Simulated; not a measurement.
Computed properties of CdTe

CdTe in space group P4_2/mmc (No. 131; Cd on 2c, Te on 2e), a = b = 4.3368 Å, c = 7.8642 Å, α = β = γ = 90.00°.

Space group P4_2/mmc (No. 131); conventional cell a = b = 4.337 Å, c = 7.864 Å, α = β = γ = 90.00°.

Method: plane-wave PAW HSE06. Structure relaxed to zero pressure with the same functional. Other levels are named where they apply.

### Cell and energy

```json
{
  "volume_per_atom": "36.98 Å³",
  "density": "5.39 g/cm³"
}
```

### Electronic structure

```json
{
 "electronic_character": "metallic (no gap)"
}
```

### Mechanics

```json
{
  "Bulk modulus (Birch–Murnaghan fit)": "30.2 GPa",
  "Pressure derivative B′": "4.8"
}
```

The cell is a constructed one: a structure type filled with these elements; neither database checked (COD, Materials Project) lists it. It is not the phase usual at ambient conditions (space group No. 216). The HSE06 relaxation kept the symmetry of its start; whether a distortion lowers the energy is not shown. The hybrid run found no gap, on a coarse k-mesh. Scalar-relativistic: spin–orbit coupling is off unless named, which matters more the heavier the elements.

Potentials: the later of the program's two PAW sets.
